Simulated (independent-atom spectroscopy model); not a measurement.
X-ray reflectivity of Cr / SiC / NiO / La₂O₃ / Al₂O₃

Model calculation of the specular X-ray reflectivity by Parratt recursion with Névot-Croce roughness and Henke factors; no beam divergence or background; θ is the grazing angle of incidence, not 2θ. Photon energy 8047.8 eV; layers from the top.

```csv
layer,density (g/cm³),thickness (nm),roughness of its top (nm)
Cr,7.07,33.5,0.24
SiC,2.88,3.26,0.93
NiO,5.69,4.81,0.6
La₂O₃,5.57,16.4,0.55
Al₂O₃,3.95,substrate,0.68
```

```
θ (°)  log₁₀ R
 0.07    -0.02
 0.09    -0.02
 0.11    -0.03
 0.13    -0.03
 0.15    -0.04
 0.17    -0.05
 0.19    -0.05
 0.21    -0.06
 0.23    -0.07
 0.25    -0.08
 0.27    -0.09
 0.29    -0.11
 0.31    -0.13
 0.33    -0.17
 0.35    -0.23
 0.37    -0.38
 0.39    -0.67
 0.41    -0.79
 0.43    -0.87
 0.45    -1.27
 0.47    -1.43
 0.49    -1.16
 0.51    -1.27
 0.53    -1.72
 0.55    -2.00
 0.57    -1.68
 0.59    -1.53
 0.61    -1.67
 0.63    -2.18
 0.65    -2.46
 0.67    -1.99
 0.69    -1.90
 0.71    -2.03
 0.73    -2.31
 0.75    -2.66
 0.77    -2.60
 0.79    -2.28
 0.81    -2.21
 0.83    -2.40
 0.85    -2.77
 0.87    -2.91
 0.89    -2.76
 0.91    -2.61
 0.93    -2.54
 0.95    -2.65
 0.97    -3.02
 0.99    -3.25
 1.01    -2.91
 1.03    -2.77
 1.05    -2.85
```

The reflectivity stays below one half from 0.37° on. Away from its ends the grid shows 6 minima deeper than 0.02 in log₁₀ R, and log₁₀ R is -2.8 at 1.05°. Above the critical angle this step would barely resolve the fastest fringes.
